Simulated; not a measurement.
NiO2:
```yaml
crystal:
  lattice:
    - [4.33652, 0.00000, 0.00000]
    - [0.00000, 4.37427, 0.00000]
    - [0.00000, 0.00000, 28.00000]
  atoms:
    - { symbol: Ni, position: [0.00000, 0.00000, 0.50000] }
    - { symbol: Ni, position: [0.50000, 0.50000, 0.50000] }
    - { symbol: O, position: [0.10388, 0.39316, 0.48561] }
    - { symbol: O, position: [0.89612, 0.60684, 0.51439] }
    - { symbol: O, position: [0.39612, 0.89316, 0.48561] }
    - { symbol: O, position: [0.60388, 0.10684, 0.51439] }
```
Free-standing layer in the xy plane with vacuum along z and no interaction between images.

Relaxed with r²SCAN+D4. Special points in fractions of this cell's reciprocal vectors: Γ (0.000, 0.000, 0.000); X (0.500, 0.000, 0.000); S (0.500, 0.500, 0.000); Y (0.000, 0.500, 0.000).

Q: List the band energies nearest the valence-band maximum at these points for DFT-r²SCAN+D4 with PAW potentials.

A: In eV from the valence-band maximum; about four levels below and three above (degenerate sets whole), none deeper than 8.9 eV; points with the same levels are listed once.

| k | below | above |
|---|---|---|
| Γ | -1.21 -0.64 -0.52 0.00 | 1.50 2.17 2.45 |
| X | -1.00 -1.00 -0.53 -0.53 | 1.60 1.60 2.57 2.57 |
| S | -1.28 -1.28 -0.86 -0.86 | 0.91 0.91 3.38 3.38 |
| Y | -0.92 -0.92 -0.67 -0.67 | 1.39 1.39 2.58 2.58 |

Space group P2_1/c (puckered pentagonal (PdSe2)-type). The layer was typed in or built on a layer type; whether it exists free-standing was not checked. Symmetry was held in the r²SCAN+D4 relaxation; whether a distortion lowers the energy is not shown. The run is not spin-polarised. No Hubbard U is applied.

Potentials: the later of the program's two PAW sets.
